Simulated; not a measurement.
SrMg: course of a relaxation

All numbers below come from DFT r2SCAN, scalar-relativistic, plane waves, PAW. Settings: 500 eV cutoff, 14×14×14 k-mesh, Gaussian smearing of 0.10 eV, no spin polarisation.

What was changed: relaxed at 90 GPa.

Other phases may be more stable at this pressure.

Command:

```bash
dft run input.yaml --threads 1 --pin off --max-ram 2560MiB --backend cpu --events-out ev --progress --plain --runs-dir out
```

Input:

```yaml
crystal:
  lattice:
    - [3.2165430507, 0.0, 0.0]
    - [0.0, 3.2165430507, 0.0]
    - [0.0, 0.0, 3.2165430507]
  atoms:
    - { symbol: Sr, position: [0.5, 0.5, 0.5] }
    - { symbol: Mg, position: [0.0, 0.0, 0.0] }
basis:
  ecutwfc: 500
kpoints:
  mp_grid: { grid: [14, 14, 14] }
hamiltonian:
  xc: r2scan
scf:
  occupations: { method: gaussian, width: 0.1 }
output:
  forces: true
  stress: true
  eigenvalues: true
  write_density: true
  write_potential: true
  elf: true
  volumetric_format: npy
relax:
  adjacent_minimum: "off"
  f_tol: 0.008
  max_steps: 50
  cell: { stress_tol: 0.08, p_target: 90.0 }
```

F is the free energy. Steps run on the plane waves of an earlier cell, but the last one, and at times one on the way, on a freshly chosen basis, so a repeated geometry can differ a little in energy. The relaxation lowers the enthalpy F + PV at the target pressure, so F itself can rise.

Steps:

```json
{"step": "1", "F − F(1) (eV)": "0.0000", "largest force component (eV/Å)": "0.000", "V (Å³/atom)": "16.639", "P (GPa)": "62.48"}
{"step": "2", "F − F(1) (eV)": "2.1919", "largest force component (eV/Å)": "0.000", "V (Å³/atom)": "14.323", "P (GPa)": "91.04"}
{"step": "3", "F − F(1) (eV)": "2.1098", "largest force component (eV/Å)": "0.000", "V (Å³/atom)": "14.395", "P (GPa)": "89.93"}
{"step": "4", "F − F(1) (eV)": "2.1113", "largest force component (eV/Å)": "0.000", "V (Å³/atom)": "14.395", "P (GPa)": "89.94"}
```

Relaxed structure:

```cif
data_structure
_symmetry_space_group_name_H-M 'P 1'
_symmetry_Int_Tables_number 1
_cell_length_a 3.0649
_cell_length_b 3.0649
_cell_length_c 3.0649
_cell_angle_alpha 90.000
_cell_angle_beta 90.000
_cell_angle_gamma 90.000
_cell_volume 28.79
loop_
_atom_site_label
_atom_site_type_symbol
_atom_site_fract_x
_atom_site_fract_y
_atom_site_fract_z
_atom_site_occupancy
Sr1 Sr 0.50000 0.50000 0.50000 1
Mg1 Mg 0.00000 0.00000 0.00000 1
```

The structure is cubic, space group Pm-3m (No. 221). The conventional cell has a = 3.065 Å, b = 3.065 Å, c = 3.065 Å, α = 90.00°, β = 90.00°, γ = 90.00°. Around Sr (site symmetry m-3m) lie 8 Mg at 2.65 Å. Around Mg (site symmetry m-3m) lie 8 Sr at 2.65 Å.

The run converged. Time: 34 s on 1 thread of Arm Neoverse V1, with other jobs on the host, peak memory 0.41 GiB.